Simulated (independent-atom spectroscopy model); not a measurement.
**PrBr₃: calculated X-ray and electron spectroscopy data**

Density 5.341 g/cm³ (from a cell in the Crystallography Open Database); formula mass 381 g/mol; mass fractions Pr 37.0 %, Br 63.0 %.

**X-ray fluorescence.** Calculated with the Sherman equation for a thick sample under monochromatic light: primary fluorescence only, ideal detector. Only a fixed set of main lines is modelled (Kα, Kβ; from Sc Lℓ, Lη, Lα, Lβ1-4,6,15, Lγ1-3; from Gd Mα and Mβ, which are rough), and Siegbahn partners within 80 eV are merged at their weighted mean. Lines under 1 keV or 0.3 % are left out.

Conditions: 40 keV photons, incidence 45°, take-off 45° from the surface.

```
energy (keV)  assignment  relative intensity  depth (μm)
       5.031    Pr Lα1,2                0.73         4.2
       5.489      Pr Lβ1                0.57         5.3
       5.593      Pr Lβ3                0.30         5.6
      11.908    Br Kα1,2               100.0          17
      13.290    Br Kβ1,3                19.8          22
      13.469      Br Kβ2                 1.5          23
```

The depth is the 1/e sampling depth of each line in this geometry.

**X-ray optical constants.** Computed refractive index n = 1 − δ + iβ (Henke tables, independent atoms, no near-edge structure). The attenuation length counts photoabsorption alone, and no critical angle is given where β exceeds 0.3 δ.

```
hν (eV)          δ          β  attenuation length (μm)  critical angle (°)
  91.84  1.195e-02  8.499e-03                    0.126                   –
    108  1.475e-03  1.054e-02                   0.0866                   –
  676.8  1.369e-03  4.120e-04                    0.354                   –
   1020  5.866e-04  2.639e-04                    0.367                   –
 6930.3  1.890e-05  2.220e-06                     6.41               0.352
   7960  1.465e-05  1.361e-06                     9.11               0.310
 8047.8  1.434e-05  1.309e-06                     9.37               0.307
12398.4  5.969e-06  2.694e-07                     29.5               0.198
```

The total electron density is 1.39 per Å³.

**Electron-excited X-ray lines.** Calculated thin-foil intensities (RBEB ionisation, xraylib yields and rates) for an ideal detector. Only a fixed set of main lines is modelled (Kα, Kβ; from Sc Lℓ, Lη, Lα, Lβ1-4,6,15, Lγ1-3; from Gd Mα and Mβ, which are rough), and Siegbahn partners within 80 eV are merged at their weighted mean. Lines under 0.5 % are left out.

Conditions: 100 keV beam, spectrum up to 20 keV.

Peaks as energy (keV) (assignment, relative intensity): 1.293 (Br Lℓ, 4.3), 1.339 (Br Lη, 1.6), 1.481 (Br Lα1,2, 100.0), 1.523 (Br Lβ6, 0.50), 1.526 (Br Lβ1, 42.9), 1.598 (Br Lβ3,4, 5.8), 4.453 (Pr Lℓ, 1.1), 5.031 (Pr Lα1,2, 28.1), 5.489 (Pr Lβ1, 12.3), 5.497 (Pr Lβ4, 1.8), 5.593 (Pr Lβ3, 2.8), 5.851 (Pr Lβ2,15, 4.6), 6.327 (Pr Lγ1, 2.1), 6.610 (Pr Lγ2,3, 1.1), 11.908 (Br Kα1,2, 58.2), 13.290 (Br Kβ1,3, 8.9), 13.469 (Br Kβ2, 0.67).
